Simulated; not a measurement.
A starting guess for Re$_{2}$B:

```
CELL_PARAMETERS angstrom
      4.06973     0.00000     0.00000
      0.00000     4.06973     0.00000
      0.00000     0.00000     6.20979
ATOMIC_POSITIONS crystal
  Re 0.00000 0.00000 0.00000
  Re 0.50000 0.50000 0.00000
  Re 0.50000 0.00000 0.27000
  Re 0.00000 0.50000 0.73000
  B  0.50000 0.00000 0.70000
  B  0.00000 0.50000 0.30000
```

Q: What pressure and largest force component does r²SCAN in a plane-wave PAW code find here?

A: -35.8 GPa and 0.70 eV/Å.

Q: Cell and atoms are relaxed under the start's symmetry. What changes?

A: The volume shrinks by 28.4 % and the energy changes by -956 meV/atom; space group P4/nmm. Structure at the end of this first relaxation, on a coarse k-mesh:
```
CELL_PARAMETERS angstrom
      3.51223     0.00000     0.00000
      0.00000     3.51223     0.00000
      0.00000     0.00000     5.97157
ATOMIC_POSITIONS crystal
  Re 0.00000 0.00000 0.00000
  Re 0.50000 0.50000 0.00000
  Re 0.50000 0.00000 0.34791
  Re 0.00000 0.50000 0.65209
  B  0.50000 0.00000 0.70849
  B  0.00000 0.50000 0.29151
```

A made-up cell: these elements were put on the sites of a structure type; neither database checked (COD, Materials Project) lists it. Its standing as an ambient phase is unchecked. The cell was relaxed with r²SCAN under the symmetry of its start; whether a distortion lowers the energy is not shown. No spin polarisation was allowed. Spin–orbit coupling is left out wherever it is not named.

Potentials: the earlier of the program's two PAW sets. The files were generated under PBE; for other functionals the program regenerates the frozen cores, and for LDA and PBEsol the local potential too.
